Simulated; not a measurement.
## How far is this Zn5S from the hull?

These are results of DFT PBE, scalar-relativistic, plane waves, PAW, not measurements. All cells share a 420 eV cutoff and Γ-centred k meshes spaced about 0.3 Å⁻¹ or finer (0.25 for metals, 2π included). No spin polarisation.

Formation energies are uncorrected and refer to the elements' standard structures at the same level.

Temperature and zero-point effects are left out. The reference form of S is held partly by dispersion forces, which this level lacks.

The competitors are the elements and 3 reference phases of this chemical system (from databases or known types: ZnS, ZnS2, ZnS3), relaxed at the same level; other known phases may be missing.

The candidate was reached from: a cell proposed by chemical analogy.

```
Zn S
1.0
     3.73740    0.00000    0.00000
     0.00000    3.95200    0.00000
     0.00000    0.00000   14.16830
Zn S
10 2
Cartesian
  1.8687 0.0000 1.7474
  0.0000 1.9760 4.5531
  1.8687 0.0000 12.2936
  0.0000 1.9760 12.7616
  0.0000 0.0000 6.3425
  1.8687 1.9760 6.5581
  1.8687 0.0000 8.4236
  0.0000 1.9760 8.5787
  0.0000 0.0000 10.4107
  1.8687 1.9760 10.5875
  0.0000 0.0000 0.2539
  1.8687 1.9760 3.0374
```

Question: Is it stable, and against what?

Answer: Not stable. Its formation energy is -0.120 eV/atom. The lowest competing mixture at this composition is this:

| phase | space group | source | share of atoms | ΔE_f (eV/atom) |
| --- | --- | --- | --- | --- |
| Zn | - | element | 0.6667 | -0.0039 |
| ZnS | F-43m (No. 216) | COD | 0.3333 | -0.822 |

The lowest database cell of Zn (-0.0039) lies slightly below the reference, hence the non-zero entry.

The mixture lies at -0.277 eV/atom, and the candidate lies 157 meV/atom above it. The candidate matches no cell in the subsets of the Crystallography Open Database and the Materials Project at hand. It is metastable at best. Phonons aren't part of this comparison.
